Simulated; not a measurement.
Sn₂Au:
```yaml
crystal:
  lattice:
    - [0.00000, 4.22165, 4.22165]
    - [4.22165, 0.00000, 4.22165]
    - [4.22165, 4.22165, 0.00000]
  atoms:
    - { symbol: Sn, position: [0.62500, 0.62500, 0.62500] }
    - { symbol: Sn, position: [0.12500, 0.62500, 0.62500] }
    - { symbol: Sn, position: [0.62500, 0.12500, 0.62500] }
    - { symbol: Sn, position: [0.62500, 0.62500, 0.12500] }
    - { symbol: Au, position: [0.25000, 0.25000, 0.25000] }
    - { symbol: Au, position: [0.00000, 0.00000, 0.00000] }
```

Relaxed with PBEsol. Special points in fractions of this cell's reciprocal vectors: Γ (0.000, 0.000, 0.000); X (0.500, 0.000, 0.500); U (0.625, 0.250, 0.625); K (0.375, 0.375, 0.750); L (0.500, 0.500, 0.500); W (0.500, 0.250, 0.750).

### Question
List the band energies nearest the Fermi level at these points for DFT-PBEsol with PAW potentials.

### Answer
In eV from the Fermi level; about four levels below and three above (degenerate sets whole), none deeper than 8.9 eV; points with the same levels are listed once.

```
k                    below                above
-  -----------------------  -------------------
Γ  -2.47 -1.62 -1.62 -1.62       0.29 0.41 0.41
X  -2.97 -2.97 -2.64 -2.64  0.35 0.35 0.97 0.97
U  -2.12 -1.25 -0.57 -0.15       0.23 1.59 3.05
L  -2.08 -2.08 -1.10 -0.56       1.07 1.31 1.31
W  -2.02 -2.02 -1.98 -1.98  1.08 1.08 1.64 1.64
```

Space group Fd-3m (cubic Laves (MgCu2 type)). The cell is a constructed one: a structure type filled with these elements; neither database checked (COD, Materials Project) lists it. COD files the formula under space group No. 61. Its standing as an ambient phase is unchecked. The PBEsol relaxation kept the symmetry of its start. At this level the phase is dynamically unstable (imaginary phonons). Spin–orbit coupling is left out wherever it is not named.

Potentials: the earlier of the program's two PAW sets. The files were generated under PBE; for other functionals the program regenerates the frozen cores, and for LDA and PBEsol the local potential too.
